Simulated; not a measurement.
Mo$_{2}$CCl$_{2}$:
```yaml
crystal:
  lattice:
    - [3.34926, 0.00000, 0.00000]
    - [-1.67463, 2.90054, 0.00000]
    - [0.00000, 0.00000, 37.00000]
  atoms:
    - { symbol: Cl, position: [0.33333, 0.66667, 0.42758] }
    - { symbol: Mo, position: [0.66667, 0.33333, 0.47502] }
    - { symbol: C, position: [0.00000, 0.00000, 0.50000] }
    - { symbol: Mo, position: [0.33333, 0.66667, 0.52498] }
    - { symbol: Cl, position: [0.66667, 0.33333, 0.57242] }
```
Free-standing layer in the xy plane with vacuum along z and no interaction between images.

Relaxed with r²SCAN+D4. 

Problem. HSE06 on this cell (PAW) gives a gap of 0.69 eV. What does r²SCAN+D4 give?

Solution. 0.22 eV.

Cost on shared cores: the r²SCAN+D4 run (SCF on a 12×12×1 mesh, then bands and DOS) very roughly 6 core-minutes, the HSE06 run (SCF on 6×6×1, then a few points) roughly 12 core-minutes; the tasks are unlike.

Space group P-3m1 (M2XT2 MXene (fcc sites)-type). The layer was typed in or built on a layer type; whether it exists free-standing was not checked. The r²SCAN+D4 relaxation kept the symmetry of its start; its stability against distortions is not shown here. No spin polarisation was allowed. Scalar-relativistic: spin–orbit coupling is off unless named, which matters more the heavier the elements.

Potentials: the later of the program's two PAW sets.

The program is a plane-wave DFT code.
